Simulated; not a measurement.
# How far is this Hf₂MgO₂ from the hull?

Method: DFT PBE, scalar-relativistic, plane waves, PAW. Settings: cutoff 420 eV, Γ-centred meshes spaced at most about 0.3 Å⁻¹, and about 0.25 Å⁻¹ or finer for metals (2π included), Gaussian smearing. No spin polarisation.

Energies over the elements count from the elements' standard structures at the same level (O₂ as a molecule), with no fitted energy shifts.

These are static total energies at zero pressure. Spin–orbit coupling, which can matter for Hf, is left out.

The competitors are the elements and 4 reference phases of this chemical system (from databases or known types: Hf3Mg, HfO2, MgO, MgO2), relaxed at the same level; other known phases may be missing.

The candidate was reached from: EuCu2Sb2 type (P4/nmm).

```cif
data_structure
_symmetry_space_group_name_H-M 'P4/nmm:1'
_symmetry_Int_Tables_number 129
_cell_length_a 3.9071
_cell_length_b 3.9071
_cell_length_c 9.8208
_cell_angle_alpha 90.000
_cell_angle_beta 90.000
_cell_angle_gamma 90.000
_cell_volume 149.92
loop_
_atom_site_label
_atom_site_type_symbol
_atom_site_symmetry_multiplicity
_atom_site_Wyckoff_symbol
_atom_site_fract_x
_atom_site_fract_y
_atom_site_fract_z
_atom_site_occupancy
Mg1 Mg 2 c 0.50000 0.00000 0.23402 1
Hf1 Hf 2 a 0.00000 0.00000 0.00000 1
Hf2 Hf 2 c 0.50000 0.00000 0.61281 1
O1 O 2 b 0.00000 0.00000 0.50000 1
O2 O 2 c 0.50000 0.00000 0.84121 1
```

The lowest competing mixture at this composition:

```csv
phase,space group,source,share of atoms,ΔE_f (eV/atom)
Hf,-,element,0.3000,-0.0012
HfO2,P2_1/c (No. 14),Materials Project,0.3000,-3.461
MgO,Fm-3m (No. 225),Materials Project,0.4000,-2.685
```

The lowest database cell of Hf (-0.0012) lies slightly below the reference, hence the non-zero entry.

**Question.** What are the hull's energy here, the candidate's formation energy and its margin?

**Answer.** The hull lies at -2.113 eV/atom, the weighted sum of the last column. The candidate has -1.239 eV/atom, which is 0.87 eV/atom above it. The candidate matches no cell in the subsets of the Crystallography Open Database and the Materials Project at hand. A phase this far over the hull is unlikely to be made.
